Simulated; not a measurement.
Starting cell, hypothetical SnSe2 (rutile):

```
CELL_PARAMETERS angstrom
      6.41505     0.00000     0.00000
      0.00000     6.41505     0.00000
      0.00000     0.00000     3.99454
ATOMIC_POSITIONS crystal
  Sn 0.00000 0.00000 0.00000
  Sn 0.50000 0.50000 0.50000
  Se 0.30527 0.30527 0.00000
  Se 0.80527 0.19473 0.50000
  Se 0.19473 0.80527 0.50000
  Se 0.69473 0.69473 0.00000
```

In each cell atom 4 (Se, nearest neighbour Sn at 2.666 Å; its periodic images, 4.0 Å or more away, move with it) moves by s·(1.000, 0.000, 0.000) (along Cartesian x), the rest being held.

Method: PBEsol (plane waves to 420 eV, PAW, scalar-relativistic). k mesh 6×6×9 (Γ-centred), Fermi-Dirac smearing 0.05 eV. Stress and pressure are positive under compression. With partly filled bands, energies and forces of such displacements shift with the k mesh and the smearing. F∥ is the force on the atom along that direction. At this level the bands of SnSe2 touch or barely overlap. SnSe2 was placed on the rutile prototype; in this space group it isn't among the measured cells at hand, so it is a hypothetical phase, unless it forms under other conditions; the measured ambient cells at hand have space group No. 164. SnSe2 was relaxed with its symmetry unable to fall.

| s (Å) | P (GPa) | F∥ (eV/Å) |
|---|---|---|
| -0.800 | 3.5 | 3.215 |
| -0.640 | 1.9 | 2.425 |
| -0.480 | 0.8 | ___ |
| -0.320 | 0.1 | 1.132 |
| -0.160 | -0.2 | 0.593 |
| 0.000 | 0.0 | 0.003 |
| 0.160 | 0.5 | -0.634 |
| 0.320 | 1.3 | -1.253 |
| 0.480 | 2.4 | ___ |
| 0.640 | 3.6 | ___ |
| 0.800 | 4.9 | ___ |

Question: Some entries are withheld; supply them.

Answer: 
- -0.480, F∥ (eV/Å): 1.722
- 0.480, F∥ (eV/Å): -1.747
- 0.640, F∥ (eV/Å): -2.086
- 0.800, F∥ (eV/Å): -2.230

(For displaced atoms, the force is minus the slope of the energy, and its curvature is a force constant, which sets phonon frequencies.)
